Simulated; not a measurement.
# Property card for TlI

TlI:
```yaml
crystal:
  lattice:
    - [4.24541, 0.00000, 0.00000]
    - [0.00000, 4.24541, 0.00000]
    - [0.00000, 0.00000, 4.24541]
  atoms:
    - { symbol: Tl, position: [0.00000, 0.00000, 0.00000] }
    - { symbol: I, position: [0.50000, 0.50000, 0.50000] }
```

Space group Pm-3m (No. 221), CsCl type; conventional cell a = b = c = 4.245 Å, α = β = γ = 90.00°.

Method: the unnamed program at the r²SCAN+D4 level (PAW). Structure relaxed to zero pressure with the same functional. Other levels are named where they apply.

**Cell and energy**

```
Item                                                          Result
-----------------------------------------------------  -------------
Volume per atom                                             38.26 Å³
Density                                                   7.19 g/cm³
Formation energy from the elements (no fitted shifts)  -0.75 eV/atom
```

**Electronic structure**

```
Item                                                                                Value
------------------------------------------------  ---------------------------------------
Band gap                                                               2.07 eV (indirect)
Valence-band maximum                              on the Γ–R line, 34 % of the way from Γ
Conduction-band minimum                                                              at R
Smallest direct gap on the standard path                                          2.48 eV
Electron effective mass with spin–orbit coupling                      0.28 mₑ (isotropic)
Hole effective mass                                  0.27, 1.5, 1.5 mₑ (principal values)
Hole effective mass with spin–orbit coupling       0.34, 0.34, 0.46 mₑ (principal values)
HSE06 gap on the r²SCAN+D4 cell                                                   2.38 eV
Gap with spin–orbit coupling                                                      1.20 eV
```

**Charges**

```
Item                         Value
-------------  -------------------
Bader charges  Tl +0.62, I -0.62 e
```

The first step of the workflow began from a Materials Project structure, measured or hypothetical; the Crystallography Open Database files this formula in space group No. 221, but the cells were not matched. Its standing as an ambient phase is unchecked. The r²SCAN+D4 relaxation kept the symmetry of its start; its stability against distortions is not shown here. The references are the lowest solids computed at this level, not always the standard phases. Scalar-relativistic: spin–orbit coupling is off unless named, which matters more the heavier the elements.

Potentials: the later of the program's two PAW sets.
